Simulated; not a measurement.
# Is this Al5BN6 stable against decomposition?

Computed with DFT PBE, scalar-relativistic, plane waves, PAW. Settings: cutoff 420 eV, Γ-centred meshes spaced at most about 0.3 Å⁻¹ (2π included), Gaussian smearing. No spin polarisation.

Energies over the elements count from the elements' standard structures at the same level (N₂ as a molecule), with no fitted energy shifts.

Temperature and zero-point effects are left out. Weakly bound directions are ill-defined at this level, which has no dispersion term (BN P6_3/mmc).

The competitors are the elements and 6 reference phases of this chemical system (from databases or known types, among them AlBN2, AlN, B13N2, BN), relaxed at the same level; other known phases may be missing.

The candidate was reached from: Al and B ordered on rock salt sites.

```cif
data_structure
_symmetry_space_group_name_H-M 'P 1'
_symmetry_Int_Tables_number 1
_cell_length_a 2.8223
_cell_length_b 2.8223
_cell_length_c 13.8038
_cell_angle_alpha 90.000
_cell_angle_beta 90.000
_cell_angle_gamma 120.000
_cell_volume 95.22
loop_
_atom_site_label
_atom_site_type_symbol
_atom_site_fract_x
_atom_site_fract_y
_atom_site_fract_z
_atom_site_occupancy
Al1 Al 0.00000 0.00000 0.00000 1
Al2 Al 0.33333 0.66667 0.82924 1
Al3 Al 0.66667 0.33333 0.65850 1
Al4 Al 0.33333 0.66667 0.34150 1
Al5 Al 0.66667 0.33333 0.17076 1
B1 B 0.00000 0.00000 0.50000 1
N1 N 0.66667 0.33333 0.91463 1
N2 N 0.00000 0.00000 0.74392 1
N3 N 0.33333 0.66667 0.57179 1
N4 N 0.66667 0.33333 0.42821 1
N5 N 0.00000 0.00000 0.25608 1
N6 N 0.33333 0.66667 0.08537 1
```

Problem. Is it stable, and against what?

Solution. Not stable. Its formation energy is -0.807 eV/atom. The lowest competing mixture at this composition is this:

| phase | space group | source | share of atoms | ΔE_f (eV/atom) |
| --- | --- | --- | --- | --- |
| AlN | P6_3mc (No. 186) | COD | 0.8333 | -1.368 |
| BN | P6_3/mmc (No. 194) | Materials Project | 0.1667 | -1.252 |

The mixture lies at -1.349 eV/atom, and the candidate lies 0.54 eV/atom above it. The candidate matches no cell in the subsets of the Crystallography Open Database and the Materials Project at hand. The margin is far too high for a likely synthesis.
